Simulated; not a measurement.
**Stress against strain in Sn**

```xyz
2
Lattice="0.0000 3.2456 3.2456 3.2456 0.0000 3.2456 3.2456 3.2456 0.0000" Properties=species:S:1:pos:R:3 pbc="T T T"
Sn    3.2456    3.2456    3.2456
Sn    4.8684    4.8684    4.8684
```

Atom numbers follow the list: Sn1, Sn2.

The cell is COD entry 9008568, as deposited and not checked against the literature; nothing was relaxed.

No spin–orbit coupling, which matters for the heavy atoms here.

Theory: DFT, PBEsol, all-electron LAPW, scalar-relativistic.

Numerical set-up: a Γ-centred 11×11×11 k mesh, Fermi–Dirac smearing of 0.05 eV, basis error target 1 meV/atom, no spin polarisation.

The strain is applied along the Cartesian axes of the cell as listed (the other components stay zero). Fractional coordinates are held (clamped ions).

σ is the change of stress from the unstrained cell, whose pressure is 0.99 GPa (positive in compression); in σ tension is positive, so slopes are stress–strain coefficients at that pressure. In a metal the k mesh adds noise.

Only quantities that a quadratic follows smoothly over the whole series are listed; rougher ones are left out.

```csv
εxx = εyy,σzz (GPa),σxx (GPa)
-0.0200,-1.63,-2.26
0.0000,0.00,0.00
0.0100,0.68,0.97
0.0200,1.29,1.85
```

Question: Fit the series and read off the stiffness at zero strain.

Answer: Least-squares fits y = p0 + p1 x + p2 x² to the rows give σzz (GPa): p1 = 72.9, p2 = -420; σxx (GPa): p1 = 103, p2 = -510. So 2 C12 = 73 GPa and C11 + C12 = 103 GPa.

Question: One run, at εxx = εyy = -0.0100, is withheld. Predict its row.

Answer: The fits give -0.77, -1.08; the run gave -0.77, -1.07.

Time and hardware: 5 timed runs behind this (inputs of 2 atoms) needed 16 to 45 s of wall time each (median 36 s), on one thread of Intel Xeon 6975P-C (Granite Rapids) or Intel Xeon Platinum 8488C (Sapphire Rapids). Launch command: `dft run input.yaml --threads 1 --pin off --max-ram 3072MiB --backend cpu --events-out ev --progress --plain --runs-dir out`. The hosts were shared, and the program was a development build.
